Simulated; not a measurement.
Ba2BiSb2: do the settings matter for the field gradients?

Cell: a measured structure from the Crystallography Open Database (COD), taken as it stands.

```xyz
5
Lattice="-2.4013 3.8439 4.9500 2.4013 -3.8439 4.9500 2.4013 3.8439 -4.9500" Properties=species:S:1:pos:R:3 pbc="T T T"
Ba    0.0000    3.8439    2.1801
Ba    2.4013    0.0000    2.7699
Sb    0.0000    1.5499    4.9500
Sb    2.4013    2.2940    0.0000
Bi    0.0000    0.0000    0.0000
```

Atom numbers follow the list; atoms alike are taken as one site, whose name carries the number of the first.

Reference run. Method: Kohn–Sham DFT, PBE, plane waves and PAW, scalar-relativistic, 420 eV cutoff, Γ-centred 8×8×8 k-points, Fermi–Dirac smearing 0.05 eV.

(1) The input is changed as follows: `kpoints.mp_grid.grid`: [8, 8, 8] → [6, 6, 6]. What happens to V_zz (10²¹ V/m²) and η?

Results:

(1) 

```tsv
site	atom	V_zz reference	η reference	V_zz changed	η changed
Ba	1	2.53	0.07	2.43	0.15
Sb	3	32.8	1.00	33.1	0.99
Bi	5	-110.6	0.29	-109.4	0.27
```

The largest change of V_zz is on Bi, from -110.6 to -109.4. In per cent, |V_zz| changes by -4 on Ba, +1 on Sb, -1 on Bi (all sites that start above 2). SCF iterations: 8 and 8. In the changed run the k-mesh is coarser than the standard one, so its values aren't converged ones.

On the reference run: The run finds no gap above 0.1 eV (a metal, or nearly one), so the gradients can move by 10 % or more with the k-mesh. Spin–orbit coupling is left out, which by the program's warning shifts gradients at and beside heavy atoms such as Bi by some per cent, and by up to a factor of two. With these PAW files V_zz is typically within 2 to 3 % of all-electron values, but misses above 10 % occur on Sb.

Cost: of two timed runs behind this (inputs of 5 atoms), the shorter needed 25 s of wall time and the longer 48 s, on one thread of Arm Neoverse V2. Launch command: `dft run input.yaml --threads 1 --pin off --max-ram 3072MiB --backend cpu --events-out ev --progress --plain --runs-dir out`. The hosts were shared, so the times are rough. The program was a development build.
